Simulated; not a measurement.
Cu3Pt:
```
CELL_PARAMETERS angstrom
      3.72823     0.00000     0.00000
      0.00000     3.72823     0.00000
      0.00000     0.00000     3.72823
ATOMIC_POSITIONS crystal
  Cu 0.00000 0.50000 0.50000
  Cu 0.50000 0.00000 0.50000
  Cu 0.50000 0.50000 0.00000
  Pt 0.00000 0.00000 0.00000
```

Relaxed with PBE.

Map the valence electron density (e/Å³), cut off at 6 on the plane through (0.000, 0.500, 0.500) spanned by u = [1, 1, 0] and v = [1, 0, 1] in lattice vectors, from DFT-PBE with PAW potentials.

x is the fraction of u, y of v (the angle between them is 60°; rows are the nearest grid lines); atoms in the plane: Cu at (0.00, 0.00), Cu at (0.50, 0.00), Cu at (0.00, 0.50), Pt at (0.50, 0.50).
```
y \ x   0.000  0.0769  0.192  0.269  0.346  0.462  0.538  0.654  0.731  0.808  0.923   1.00
------  -----  ------  -----  -----  -----  -----  -----  -----  -----  -----  -----  -----
1.00     6.00    6.00  0.354  0.242  0.955   6.00   6.00  0.955  0.242  0.354   6.00   6.00
0.923    6.00    6.00  0.615  0.230  0.307   6.00   6.00   1.97  0.298  0.218   1.97   6.00
0.846   0.955    1.95  0.508  0.261  0.236  0.508   1.60  0.955  0.298  0.191  0.298  0.955
0.769   0.242   0.307  0.332  0.345  0.383  0.345  0.332  0.307  0.242  0.218  0.218  0.242
0.692   0.354   0.230  0.281  0.529   1.14   1.14  0.529  0.236  0.230  0.354  0.610  0.354
0.615    3.79   0.615  0.281  0.662   3.05   6.00   3.05  0.383  0.261  0.615   6.00   3.79
0.538    6.00    6.00  0.332  0.529   3.05   6.00   6.00   1.14  0.345  0.508   6.00   6.00
0.462    6.00    6.00  0.508  0.345   1.14   6.00   6.00   3.05  0.529  0.332   6.00   6.00
0.385    3.79    6.00  0.615  0.261  0.383   3.05   6.00   3.05  0.662  0.281  0.615   3.79
0.308   0.354   0.610  0.354  0.230  0.236  0.529   1.14   1.14  0.529  0.281  0.230  0.354
0.231   0.242   0.218  0.218  0.242  0.307  0.332  0.345  0.383  0.345  0.332  0.307  0.242
0.154   0.955   0.298  0.191  0.298  0.955   1.60  0.508  0.236  0.261  0.508   1.95  0.955
0.0769   6.00    1.97  0.218  0.298   1.97   6.00   6.00  0.307  0.230  0.615   6.00   6.00
0.000    6.00    6.00  0.354  0.242  0.955   6.00   6.00  0.955  0.242  0.354   6.00   6.00
```

The density is the valence pseudo-density with augmentation charge, so density and ELF within about 1 Å of a nucleus are not all-electron values.

Space group Pm-3m (Cu3Au type). The workflow started from a Materials Project entry (that database holds measured and hypothetical structures alike); the Crystallography Open Database files this formula in space group No. 221, but the cells were not matched. Its standing as an ambient phase is unchecked. The cell was relaxed with PBE under the symmetry of its start; of distortions, only those at the zone centre were tested. No spin polarisation was allowed. Scalar-relativistic: spin–orbit coupling is off unless named, which matters more the heavier the elements.

Potentials: the later of the program's two PAW sets.
